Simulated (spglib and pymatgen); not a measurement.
A powder of YAs is cubic.

Simulated powder pattern, Cu Kα1, λ = 1.54056 Å (kinematic, ideal powder, no thermal factors, no anomalous dispersion; the 18 strongest lines at most, above 1 %, up to 2θ = 90°):

| 2θ (°) | I/Imax (%) |
|---|---|
| 26.48 | 1.1 |
| 30.67 | 100 |
| 43.92 | 74 |
| 54.52 | 26 |
| 63.86 | 12 |
| 72.50 | 33 |
| 80.74 | 25 |

Assign Miller indices and find the cell.

With 1/d² = (h² + k² + l²)/a², the values of sin²θ stand in the ratios 3 : 4 : 8 : 12 : 16 : 20 : 24. Centring F, a = b = c = 5.826 Å, α = β = γ = 90.00°. Lines: 26.48° (111), 30.67° (200), 43.92° (220), 54.52° (222), 63.86° (400), 72.50° (420), 80.74° (422). The structure behind the pattern has space group Fm-3m (No. 225); the lines alone need not fix it.

Structure: Materials Project mp-933, relaxed with DFT. (spglib and pymatgen; tolerance 0.01 Å.)
